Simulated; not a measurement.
CmBi, relaxed from a wurtzite start to space group P6_3/mmc (read at 0.02 Å)

Method: PBEsol, scalar-relativistic; collinear spin; PAW, 420 eV, 8×8×6 k-mesh, Gaussian smearing of 0.05 eV. The datasets are the program's generated set soft_2.

```cif
data_structure
_symmetry_space_group_name_H-M 'P6_3/mmc'
_symmetry_Int_Tables_number 194
_cell_length_a 5.4004
_cell_length_b 5.4004
_cell_length_c 6.2788
_cell_angle_alpha 90.000
_cell_angle_beta 90.000
_cell_angle_gamma 120.000
_cell_volume 158.58
loop_
_atom_site_label
_atom_site_type_symbol
_atom_site_symmetry_multiplicity
_atom_site_Wyckoff_symbol
_atom_site_fract_x
_atom_site_fract_y
_atom_site_fract_z
_atom_site_occupancy
Cm1 Cm 2 c 0.66667 0.33333 0.75000 1
Bi1 Bi 2 d 0.66667 0.33333 0.25000 1
```

This is a trial structure: such lanthanide and actinide compounds mostly take the rock-salt structure.

The run used a cell of 4 atoms; the mesh refers to it.

```
Volume                                       : 39.65 Å³/atom
f electrons (orthogonalised atomic orbitals) : Cm 7.20
```

Question: Fill in the site spin moments (PBEsol).

Answer: Cm 6.78; Bi -0.05 μB.

Question: Fill in the band gap (PBEsol).

Answer: zero (metallic).

Formal charges Cm³⁺, Bi³⁻ leave Cm³⁺ with an open 5f⁷ shell. The run still finds no gap: within 0.1 eV of the Fermi level the projected states are 64 % Cm 6d, 30 % Bi 6p.

Hund's first rule gives Cm³⁺ with 7 f electrons 7 unpaired spins, a spin moment of 7 μB; the run has 6.78 μB on Cm (atomic spheres) and 7.20 f electrons on orthogonalised orbitals. The moment is close to the ion's, so in this run the shell is localised and nearly fully polarised.

Without a U the 5f levels of Cm lie too near the Fermi level, so their share of the states there, and what hangs on it, is overstated. Spin–orbit coupling, which matters for such heavy elements, is left out. The run wasn't fully tested for a lower electronic state. Site moments are of spin, integrated over atomic spheres. Only parallel moments were tried, so the real magnetic order may be another.

The run behind this (4 atoms in its input, 3 SCF iterations) took 57 s of wall time on 4 threads (processor not recorded). The program was a development build.
